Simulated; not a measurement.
The elements of this relaxed trial crystal are hidden behind letters.

```
lattice vectors (Å)
   3.2460    0.0000    0.0000
   0.0000    3.2460    0.0000
   0.0000    0.0000    4.5724
fractional positions
X 0.5000 0.5000 0.5000
Z 0.0000 0.0000 0.0000
Q 0.0000 0.0000 0.5000
Q 0.5000 0.5000 0.0000
```

Computed with DFT PBE, scalar-relativistic, plane waves, PAW. Plane waves to 420 eV, a 14×14×10 mesh through Γ for the 4-atom cell and 0.10 eV Gaussian smearing; no spin polarisation.

```
Space group                                 : P4/mmm (No. 123)
Conventional cell                           : a = 3.246 Å, c = 4.572 Å
Volume per atom                             : 12.04 Å³
Density                                     : 7.23 g/cm³
Energy over the elements                    : −1.04 eV/atom
Gap on the 14×14×10 mesh of the 4-atom cell : 0 eV (a metal)
```

Energies are uncorrected and count from the elements' standard states at the same level.

Question: X is a d-block element of period 4, Z is a d-block element of period 5 and Q is a p-block element of period 2. Which elements are they?

Answer: X = Zn, Z = Cd, Q = O, so the formula is ZnCdO2. Density times volume gives a mean mass of 7.23 × 12.04/1.6605 = 52.4 u per atom, and this set has 52.4 u. Around Zn lie 6 O at 2.29–2.30 Å; around Cd lie 6 O at 2.29–2.30 Å; O on its first site is surrounded by 2 Cd at 2.29 Å and 4 Zn at 2.30 Å; 1 more site not described. Other sets within the hints have nearly the same mass, so mass alone doesn't settle it; this one was computed.

The zero gap may come from the functional, which often closes small gaps. A structure relaxed within its symmetry needn't be a true minimum. Another cell of ZnCdO2 relaxed alike, in P-4m2, lies 143 meV/atom lower, so this cell isn't the stable form at this level.

Wall time of the runs with 4 atoms in the input, where recorded: PBE single point (3 runs), 2.6 to 9.2 s each; PBE cell relaxation (3 runs), 19 s to 3.4 min each. They ran on one thread of Intel Xeon Platinum 8259CL (Skylake/Cascade Lake). Launch command: `dft run input.yaml --threads 1 --pin off --max-ram 2560MiB --backend cpu --events-out ev --progress --plain --runs-dir out`. Each time covers all that its run computed. The hosts were shared, so the times are rough. The program was a development build.
